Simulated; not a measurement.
Structures of CuSb2: which is lowest?

Plane-wave DFT with scalar-relativistic PAW potentials, cutoff 420 eV, Γ-centred meshes chosen by cell and gap, Gaussian smearing with energies taken to zero width. Every cell was relaxed (cell and atoms) in a run of its own, within the symmetry of its start. Functional: PBEsol.

Relaxed structures (starts from databases or built by putting these elements on another compound's sites):
A. P4/mmm, 3 atoms in the computed cell, a = 3.289 Å, c = 6.442 Å; sites (symmetry × multiplicity) Sb 4mm × 2, Cu 4/mmm × 1; start: built
B. Fm-3m, 3 atoms in the computed cell, a = 6.497 Å; sites (symmetry × multiplicity) Sb -43m × 8, Cu m-3m × 4; start: built

Q: Rank them by energy. Could pressure change the order?

A:
| structure | group | E − E(lowest) (meV/atom) | V (Å³/atom) | gap on mesh (eV) |
| --- | --- | --- | --- | --- |
| B | Fm-3m | 0.0 | 22.85 | 0.00 |
| A | P4/mmm | 89 | 23.23 | 0.00 |

B is lowest, 89 meV/atom under A. The lowest is also the densest of these, so pressure wouldn't bring one of the others in at first order. Other structures may lie lower than all of these, and vibrations aren't counted.

Spin-orbit coupling is left out, which matters for the bands of heavy elements.

Of two timed runs behind this (PBEsol cell relaxation; inputs of 3 atoms), the shorter needed 56 s of wall time and the longer 77 s, on one thread of Arm Neoverse V2. Launch command: `dft run input.yaml --threads 1 --pin off --max-ram 2560MiB --backend cpu --events-out ev --progress --plain --runs-dir out`. The hosts were shared with other jobs. The program was a development build.
